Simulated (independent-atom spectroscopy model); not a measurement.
Model calculation of the angle-resolved photoelectron peak ratio of a uniform film on a substrate, with effective attenuation lengths from TPP-2M inelastic mean free paths (nominal band gaps) corrected for elastic scattering by the single-scattering albedo, Dirac-Hartree-Slater cross sections, magic-angle geometry in the dipole approximation. Angles are from the surface normal. Film In₂O₃ (6.59 g/cm³) on Si (2.33 g/cm³), photon energy 1486.7 eV, peaks In 3d5/2 (film) and Si 2s (substrate).

Attenuation lengths: 1.58 nm for the film peak in the film, 1.95 nm for the substrate peak in the film and 2.75 nm in the substrate.

Q: The model is R = R∞·[1 − exp(−d/(L_f cos θ))]/exp(−d/(L_s cos θ)), with L_f and L_s the lengths of the film and substrate peaks in the film, and R∞ = 4.516 the ratio of the two bulk signals. How thick is the film?

| emission angle (°) | film/substrate ratio |
| --- | --- |
| 0 | 1.04 |
| 10 | 1.06 |
| 20 | 1.11 |
| 30 | 1.21 |
| 40 | 1.39 |
| 45 | 1.51 |
| 50 | 1.68 |
| 55 | 1.91 |

A: d = 0.34 nm. At normal emission 1 − exp(−d/L_f) = 0.193 and exp(−d/L_s) = 0.840, which gives R ≈ 1.04.
